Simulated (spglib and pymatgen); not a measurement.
```cif
data_Hg4I4
_chemical_formula_sum 'Hg4 I4'
_space_group_name_H-M_alt 'I4/mmm'
_space_group_IT_number 139
_space_group_name_Hall '-I 4 2'
_cell_length_a 5.07044
_cell_length_b 5.07044
_cell_length_c 11.77168
_cell_angle_alpha 90.000
_cell_angle_beta 90.000
_cell_angle_gamma 90.000
loop_
_atom_site_label
_atom_site_type_symbol
_atom_site_symmetry_multiplicity
_atom_site_Wyckoff_symbol
_atom_site_fract_x
_atom_site_fract_y
_atom_site_fract_z
_atom_site_occupancy
Hg1 Hg 4 e 0.00000 0.00000 0.11156 1
I1 I 4 e 0.00000 0.00000 0.34558 1
```

Problem. Decompose the zone-centre vibrations into irreducible representations and say which are IR or Raman active.

Solution. Point group 4/mmm, 4 atoms in the primitive cell, 12 modes. Γ = 2A1g + 2Eg + 2A2u + 2Eu. Acoustic: A2u + Eu. IR active: A2u + Eu. Raman active: 2A1g + 2Eg. Silent: none. (Labels as in phonopy's character tables, standard setting.)

Coordinates from mp-22859 of the Materials Project (computed, not measured). Worked out with spglib and pymatgen to 0.01 Å.
